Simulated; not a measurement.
hypothetical InSb (space group P3_121)

```
CELL_PARAMETERS angstrom
      4.58686     0.00000     0.00000
     -2.29343     3.97234     0.00000
      0.00000     0.00000    10.02268
ATOMIC_POSITIONS crystal
  In 0.00000 0.44285 0.16667
  In 0.55715 0.55715 0.50000
  In 0.44285 0.00000 0.83333
  Sb 0.00000 0.46273 0.66667
  Sb 0.53727 0.53727 0.00000
  Sb 0.46273 0.00000 0.33333
```

The volume is varied about the relaxed value V₀ at fixed cell shape. The atoms relax within the cell's symmetry.

Computed with PBEsol (plane waves to 420 eV, PAW, scalar-relativistic). k mesh 12×12×5 (Γ-centred), Fermi-Dirac smearing 0.05 eV. E stands for the smeared free energy. Stress and pressure are positive under compression. The relaxing atoms change the space group within the scan (R-3m at V/V₀ = 0.900), so nothing is fitted. At this level the bands of this InSb cell overlap by about 0.33 eV, so it is a semimetal. InSb was placed on the given prototype; in this space group it isn't among the measured cells at hand, so it is a hypothetical phase, unless it forms under other conditions; the measured ambient cells at hand have space group No. 216. InSb was relaxed with its symmetry unable to fall. Spin-orbit coupling is left out, though Sb is heavy. The zero of ΔE is the relaxed starting cell.

The scan covers V/V₀ from 0.900 to 1.100 in 9 points.

Task: What pressure does the cell carry at V/V₀ = 0.900?

Result: 0.0 GPa. This is the mean of opposite stresses, -0.8 GPa in the plane and 1.6 GPa along c, in the R-3m structure that the atoms have reached at fixed cell shape.

Task: What is ΔE at V/V₀ = 1.100?

Result: 29 meV/atom.

(Under strain, the slope of the energy per volume gives the stress and its curvature an elastic modulus.)
